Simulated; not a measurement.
InSe:
```cif
data_In4Se4
_chemical_formula_sum 'In4 Se4'
_space_group_name_H-M_alt 'P-6m2'
_space_group_IT_number 187
_space_group_name_Hall 'P -6 2'
_cell_length_a 4.08725
_cell_length_b 4.08725
_cell_length_c 18.65080
_cell_angle_alpha 90.000
_cell_angle_beta 90.000
_cell_angle_gamma 120.000
loop_
_atom_site_label
_atom_site_type_symbol
_atom_site_symmetry_multiplicity
_atom_site_Wyckoff_symbol
_atom_site_fract_x
_atom_site_fract_y
_atom_site_fract_z
_atom_site_occupancy
In1 In 2 g 0.00000 0.00000 0.42425 1
In2 In 2 h 0.33333 0.66667 0.07575 1
Se1 Se 2 i 0.66667 0.33333 0.14401 1
Se2 Se 2 h 0.33333 0.66667 0.35599 1
```

Relaxed with PBE.

### Question
Which orbitals make up the states near the band edges in DFT-PBE with PAW potentials?

### Answer
Top 1 eV of the valence band: Se 4p 68 %, In 5p 22 %, In 5s 8 %. Bottom 1 eV of the conduction band: Se 4p 41 %, In 5s 33 %, In 5p 14 %, Se 4s 10 %. Projections are on Löwdin-orthogonalised atomic valence shells; empty p or d shells of many metals are not among them.

### Question
Tabulate the density of states.

### Answer
States/eV per cell of 8 atoms, in 0.25 eV bins, energy from the valence-band maximum.

| E (eV) | total | Se 4p | In 5p | In 5s |
|---|---|---|---|---|
| -7.85 | 0.00 | 0.00 | 0.00 | 0.00 |
| -7.60 | 0.00 | 0.00 | 0.00 | 0.00 |
| -7.35 | 0.00 | 0.00 | 0.00 | 0.00 |
| -7.10 | 0.00 | 0.00 | 0.00 | 0.00 |
| -6.85 | 0.00 | 0.00 | 0.00 | 0.00 |
| -6.60 | 0.00 | 0.00 | 0.00 | 0.00 |
| -6.35 | 0.00 | 0.00 | 0.00 | 0.00 |
| -6.10 | 0.00 | 0.00 | 0.00 | 0.00 |
| -5.85 | 3.39 | 1.18 | 0.15 | 1.99 |
| -5.60 | 10.70 | 2.94 | 1.22 | 5.86 |
| -5.35 | 1.91 | 0.39 | 0.38 | 0.95 |
| -5.10 | 1.55 | 0.78 | 0.22 | 0.53 |
| -4.85 | 5.52 | 2.73 | 0.68 | 1.96 |
| -4.60 | 2.24 | 1.11 | 0.24 | 0.77 |
| -4.35 | 1.62 | 0.80 | 0.14 | 0.56 |
| -4.10 | 1.32 | 0.65 | 0.09 | 0.46 |
| -3.85 | 1.27 | 0.63 | 0.06 | 0.45 |
| -3.60 | 1.58 | 0.82 | 0.03 | 0.56 |
| -3.35 | 1.40 | 0.77 | 0.20 | 0.32 |
| -3.10 | 1.97 | 1.19 | 0.70 | 0.05 |
| -2.85 | 9.87 | 5.86 | 3.46 | 0.28 |
| -2.60 | 3.89 | 2.66 | 1.09 | 0.07 |
| -2.35 | 6.47 | 4.57 | 1.64 | 0.12 |
| -2.10 | 10.57 | 8.03 | 2.11 | 0.19 |
| -1.85 | 11.61 | 9.38 | 1.84 | 0.16 |
| -1.60 | 10.88 | 9.10 | 1.47 | 0.09 |
| -1.35 | 5.81 | 4.26 | 1.25 | 0.20 |
| -1.10 | 7.64 | 5.09 | 1.95 | 0.43 |
| -0.85 | 3.57 | 2.31 | 0.90 | 0.27 |
| -0.60 | 3.68 | 2.46 | 0.80 | 0.32 |
| -0.35 | 2.35 | 1.67 | 0.44 | 0.18 |
| -0.10 | 1.17 | 0.88 | 0.18 | 0.08 |
| 0.15 | 0.00 | 0.00 | 0.00 | 0.00 |
| 0.40 | 0.00 | 0.00 | 0.00 | 0.00 |
| 0.65 | 0.00 | 0.00 | 0.00 | 0.00 |
| 0.90 | 0.01 | 0.01 | 0.00 | 0.01 |
| 1.15 | 0.12 | 0.05 | 0.02 | 0.04 |
| 1.40 | 0.26 | 0.11 | 0.04 | 0.08 |
| 1.65 | 0.56 | 0.24 | 0.08 | 0.19 |
| 1.90 | 3.11 | 1.09 | 0.73 | 0.99 |
| 2.15 | 7.99 | 2.90 | 1.95 | 2.46 |
| 2.40 | 11.01 | 4.00 | 3.15 | 3.06 |
| 2.65 | 5.41 | 1.64 | 1.89 | 1.50 |
| 2.90 | 2.46 | 0.39 | 1.46 | 0.36 |
| 3.15 | 1.06 | 0.15 | 0.60 | 0.19 |
| 3.40 | 0.03 | 0.00 | 0.02 | 0.00 |
| 3.65 | 2.07 | 0.40 | 1.34 | 0.02 |
| 3.90 | 7.51 | 1.11 | 4.93 | 0.32 |
| 4.15 | 6.79 | 1.01 | 4.05 | 0.45 |
| 4.40 | 5.90 | 1.06 | 3.07 | 0.43 |
| 4.65 | 14.23 | 2.57 | 8.93 | 0.54 |
| 4.90 | 7.44 | 1.39 | 4.42 | 0.43 |
| 5.15 | 1.84 | 0.34 | 0.95 | 0.22 |
| 5.40 | 1.56 | 0.30 | 0.82 | 0.19 |
| 5.65 | 1.70 | 0.22 | 1.07 | 0.11 |

The workflow started from a Materials Project entry (that database holds measured and hypothetical structures alike); the Crystallography Open Database copy checked does not list it. It is not the phase usual at ambient conditions (space group No. 194). The cell was relaxed with PBE under the symmetry of its start; its stability against distortions is not shown here. A crystal of weakly bound layers computed without a dispersion correction: the cell and the soft elastic constants depend strongly on that. Spin–orbit coupling is left out wherever it is not named.

Potentials: the later of the program's two PAW sets.
